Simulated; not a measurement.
All-electron DFT: RbCoO₃

System: RbCoO₃ placed on the sites of the cubic perovskite structure (a generated, not necessarily known, phase), then sheared and rattled, one atom being moved towards a neighbour.

Computed with an electronic-structure code, DFT, PBE, all-electron full-potential LAPW, scalar-relativistic, point nucleus. Sampling: 2×2×2 (half-step shift) mesh with 0.15 eV Fermi–Dirac smearing (a coarse mesh, not converged over the zone). In metals such a mesh can move stress, forces and moments by their own size. Spin-restricted. With Co in the cell, a run with spin could end lower. Labels count atoms in the order given.

Lattice vectors (Å):
```
3.9198 0.0038 0.1303
0.0038 3.7669 0.0027
0.1303 0.0027 3.9892
```

```tsv
atom	x	y	z (fractional)
Co1	0.4852	0.6373	0.7513
Rb2	0.9674	0.1150	0.2242
O3	0.9724	0.6436	0.7188
O4	0.4746	0.0616	0.7438
O5	0.4829	0.6398	0.2266
```

Question: Predict the output of the run.

Answer: 
| atom | Fx (eV/Å) | Fy (eV/Å) | Fz (eV/Å) |
| --- | --- | --- | --- |
| Co1 | 0.725 | -2.704 | 1.143 |
| Rb2 | 0.245 | 0.571 | 0.261 |
| O3 | -0.192 | -1.131 | -0.260 |
| O4 | -0.386 | 4.312 | -0.604 |
| O5 | -0.391 | -1.048 | -0.541 |

Stress xx yy zz yz xz xy in GPa, positive in compression: 0.07 23.67 -0.29 -1.39 -4.83 -1.10.

```yaml
All-electron_E_−_TS_for_this_scheme: -125181.590 eV
Pressure: 7.81 GPa
Largest_force: 4.372 eV/Å
```

Question: Switch to PBE (spin-polarised), all else held. Collinear spin, started from moments of 3, 0, 0, 0, 0 μB in the order of the atoms; one start, so the state needn't be the lowest.

Answer: Compared with PBE without spin, the pressure rises by 0.26 GPa to 8.07 GPa, and the forces move by 0.196 eV/Å (r.m.s. over the atoms). The free energy decreases by 41.3 meV an atom. The total moment is 1.96 μB and the absolute moment is 2.04 μB.

```tsv
atom	Fx (eV/Å)	Fy (eV/Å)	Fz (eV/Å)
Co1	0.620	-2.417	1.136
Rb2	0.248	0.558	0.262
O3	-0.158	-1.132	-0.323
O4	-0.312	4.020	-0.561
O5	-0.398	-1.029	-0.514
```
